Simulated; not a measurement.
Data:

CdO (NiAs type, space group No. 194), a = 3.3104 Å, b = 3.3104 Å, c = 5.8019 Å, α = 90.00°, β = 90.00°, γ = 120.00°.

This is the PBE-relaxed structure.

All from DFT-PBE with PAW potentials, unless another level is named. Estimate the electronic character.

metallic (no gap).

What about the formation energy from the elements (no fitted shifts)?

-0.91 eV/atom.

Next, the density of states at the Fermi level?

0.06 states/eV per atom (mean over ±0.08 eV).

Space group P6_3/mmc (NiAs type). The cell is a constructed one: a structure type filled with these elements; neither database checked (COD, Materials Project) lists it. It is not the phase usual at ambient conditions (space group No. 225). The PBE relaxation kept the symmetry of its start; whether a distortion lowers the energy is not shown. The references are the lowest solids computed at this level, not always the standard phases (solids in place of the gases). Spin–orbit coupling is left out wherever it is not named.

Potentials: the later of the program's two PAW sets.
